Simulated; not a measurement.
A generated cell, not matched to a known phase here, of YSi: Fm-3m (No. 225), cF8, rock salt type; a = 5.743 Å, b = 5.743 Å, c = 5.743 Å, α = 90.00°, β = 90.00°, γ = 90.00°; Si 4a (0.000, 0.000, 0.000); Y 4b (0.500, 0.500, 0.500). All values below come from PBEsol (plane waves to 420 eV, PAW, scalar-relativistic). Element references, the lowest calculated here: Y (R-3m, not the ambient form), Si (Fd-3m).

Question: What is the computed formation energy of this Fm-3m form of YSi from the elements (PBEsol)?

Answer: -0.51 eV/atom.

A lower structure of this composition may exist.

Static energies, no anion corrections, no zero-point energy. Values are rounded to 0.01 eV/atom. Not shown to be the ambient phase of their composition (a lower form may be missing, and a cell relaxed within its start's symmetry can be a saddle point): YSi (Fm-3m). The compounds carry no spin polarisation. The relaxed primitive cell holds an odd number of electrons. A magnetic state may lie lower.
